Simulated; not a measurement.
BaAg2SnSe4 in space group I222 (No. 23; Ba on 2a, Ag on 4j, Sn on 2c, Se on 8k) under volume change, PBEsol in a plane-wave PAW code, shape and atoms relaxed at each volume.

```
V (Å³/atom)  E − E(relaxed) (meV/atom)  P (GPa)
-----------  -------------------------  -------
24.757                               …        …
25.573                               …        …
26.390                             2.7     1.12
27.206                             0.0     0.00
28.022                             2.3    -0.91
28.838                             8.6    -1.58
29.654                            18.2    -2.13
```

Complete the blanks.


- 25.573, E − E(relaxed) (meV/atom): 11.6
- 25.573, P (GPa): 2.46
- 24.757, E − E(relaxed) (meV/atom): 28.2
- 24.757, P (GPa): 4.08

What does a third-order Birch–Murnaghan fit give for V₀, B₀ and B′?

V₀ = 27.21 Å³/atom, B₀ = 32.5 GPa, B′ = 6.1.

The first step of the workflow began from a Materials Project structure, measured or hypothetical; the Crystallography Open Database files this formula in space group No. 23, but the cells were not matched. Its standing as an ambient phase is unchecked. The cell was relaxed with PBEsol under the symmetry of its start; whether a distortion lowers the energy is not shown. No spin polarisation was allowed. Spin–orbit coupling is left out wherever it is not named.

Potentials: the later of the program's two PAW sets.
